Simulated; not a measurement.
MgSe:
```yaml
crystal:
  lattice:
    - [4.22287, 0.00000, 0.00000]
    - [-2.11143, 3.65711, 0.00000]
    - [0.00000, 0.00000, 6.81467]
  atoms:
    - { symbol: Mg, position: [0.66667, 0.33333, 0.49813] }
    - { symbol: Mg, position: [0.33333, 0.66667, 0.99813] }
    - { symbol: Se, position: [0.66667, 0.33333, 0.87687] }
    - { symbol: Se, position: [0.33333, 0.66667, 0.37687] }
```

Relaxed with r²SCAN. Special points in fractions of this cell's reciprocal vectors: Γ (0.000, 0.000, 0.000); M (0.500, 0.000, 0.000); K (0.333, 0.333, 0.000); A (0.000, 0.000, 0.500); L (0.500, 0.000, 0.500); H (0.333, 0.333, 0.500).

**Question.** List the band energies nearest the valence-band maximum at these points for the unnamed program at the r²SCAN level (PAW).

**Answer.** In eV from the valence-band maximum; about four levels below and three above (degenerate sets whole), none deeper than 8.9 eV; points with the same levels are listed once.

| k | below | above |
|---|---|---|
| Γ | -0.51 -0.51 -0.07 -0.07 0.00 | 3.35 4.61 7.43 7.43 |
| M | -1.92 -1.23 -0.95 -0.44 | 4.73 5.22 5.74 |
| K | -2.35 -2.35 -1.37 -1.37 -1.37 | 4.82 7.32 7.57 7.57 |
| A | -0.30 -0.30 -0.30 -0.30 | 4.85 4.85 7.61 7.61 7.61 7.61 |
| L | -0.87 -0.87 -0.84 -0.84 | 4.60 4.60 6.22 6.22 |
| H | -1.98 -1.98 -0.56 -0.56 | 5.68 5.68 6.46 6.46 |

Space group P6_3mc (wurtzite). The first step of the workflow began from a Materials Project structure, measured or hypothetical; the Crystallography Open Database copy checked does not list it. COD files the formula under space group No. 225. Whether it is the stable phase at ambient conditions was not checked. Symmetry was held in the r²SCAN relaxation; whether a distortion lowers the energy is not shown. Scalar-relativistic: spin–orbit coupling is off unless named, which matters more the heavier the elements.

Potentials: the earlier of the program's two PAW sets.
